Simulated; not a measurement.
SiS₂ (anatase, I4_1/amd) under volume change, PBE (plane waves, PAW), shape and atoms relaxed at each volume.

```tsv
V (Å³/atom)	E − E(relaxed) (meV/atom)	P (GPa)	gap on the k-mesh (eV)
17.548	35.6	6.91	0.58
18.126	(withheld)	(withheld)	(withheld)
18.705	(withheld)	(withheld)	(withheld)
19.283	0.0	0.00	0.94
19.862	3.3	-1.76	0.83
20.440	12.4	-3.22	0.77
21.019	26.4	-4.44	0.74
```

### Question
Some entries are withheld; supply them.

### Answer

- 18.705, E − E(relaxed) (meV/atom): 3.6
- 18.705, P (GPa): 2.06
- 18.705, gap on the k-mesh (eV): 0.92
- 18.126, E − E(relaxed) (meV/atom): 15.3
- 18.126, P (GPa): 4.41
- 18.126, gap on the k-mesh (eV): 0.77

### Question
What does a third-order Birch–Murnaghan fit give for V₀, B₀ and B′?

### Answer
V₀ = 19.29 Å³/atom, B₀ = 61.6 GPa, B′ = 3.7.

The cell is a constructed one: a structure type filled with these elements; neither database checked (COD, Materials Project) lists it. COD files the formula under space group No. 72, 122, so this cell is another polymorph or a model. Whether it is the stable phase at ambient conditions was not checked. The PBE relaxation kept the symmetry of its start; whether a distortion lowers the energy is not shown.

Potentials: the later of the program's two PAW sets.
